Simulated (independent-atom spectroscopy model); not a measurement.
X-ray reflectivity of Ru / AlAs / SrTiO₃

Model calculation of the specular X-ray reflectivity by Parratt recursion with Névot-Croce roughness and Henke factors; no beam divergence or background; θ is the grazing angle of incidence, not 2θ. Photon energy 8047.8 eV; layers from the top.

```
 layer  density (g/cm³)  thickness (nm)  roughness of its top (nm)
    Ru            11.33            8.42                       0.76
  AlAs             3.27            3.73                       0.95
SrTiO₃             5.12       substrate                       0.19
```

(θ (°), log₁₀ R): (0.100, -0.02), (0.150, -0.02), (0.200, -0.03), (0.250, -0.05), (0.300, -0.07), (0.350, -0.15), (0.400, -0.22), (0.450, -0.33), (0.500, -0.50), (0.550, -0.79), (0.600, -1.25), (0.650, -2.05), (0.700, -2.98), (0.750, -2.24), (0.800, -2.03), (0.850, -2.05), (0.900, -2.22), (0.950, -2.50), (1.000, -2.90), (1.050, -3.32), (1.100, -3.49), (1.150, -3.49), (1.200, -3.56), (1.250, -3.73), (1.300, -3.90), (1.350, -3.92), (1.400, -3.84), (1.450, -3.82), (1.500, -3.90), (1.550, -4.13), (1.600, -4.56), (1.650, -5.57), (1.700, -5.63), (1.750, -4.84), (1.800, -4.60), (1.850, -4.59), (1.900, -4.73), (1.950, -5.06), (2.000, -5.65), (2.050, -6.22), (2.100, -5.66), (2.150, -5.38), (2.200, -5.32), (2.250, -5.41), (2.300, -5.64), (2.350, -5.94), (2.400, -6.07), (2.450, -5.94), (2.500, -5.82), (2.550, -5.78), (2.600, -5.84), (2.650, -5.95), (2.700, -6.08), (2.750, -6.15), (2.800, -6.16), (2.850, -6.14), (2.900, -6.14), (2.950, -6.18), (3.000, -6.25), (3.050, -6.31)

The reflectivity stays below one half from 0.45° on. Away from its ends the grid shows 5 minima deeper than 0.02 in log₁₀ R, and log₁₀ R is -6.3 at 3.05°.
